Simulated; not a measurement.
Hf2C (P4/nmm), relaxed with PBEsol (plane waves, PAW): a = b = 3.584 Å, c = 6.795 Å, α = β = γ = 90.00°.

```
Property              Result
--------------------  ------
ΔH_f (eV/atom)          0.10
B₀ by P(V) fit (GPa)     178
```

### Question
The same phase is relaxed and computed with r²SCAN in the same code. What are the cell and these values now?

### Answer
a = 3.6071 Å, b = 3.6071 Å, c = 6.8544 Å, α = 90.00°, β = 90.00°, γ = 90.00°.

ΔH_f (eV/atom): 0.11
B₀ by P(V) fit (GPa): 175

Constructed cells (a structure type filled with these elements, in neither database checked): Hf2C, P4/nmm (Hf on 2a, Hf on 2c, C on 2c). All cells were relaxed under the symmetry of their starts (and spin orders); stability against distortions was not tested throughout. Rows with no word on spin ran without spin polarisation. Scalar-relativistic: spin–orbit coupling is off unless named, which matters more the heavier the elements.

Potentials: the earlier of the program's two PAW sets. The files were generated under PBE; for other functionals the program regenerates the frozen cores, and for LDA and PBEsol the local potential too.

The program is a plane-wave DFT code.

Formation energies count from the lowest solids of the elements computed at the same level, not from gases.
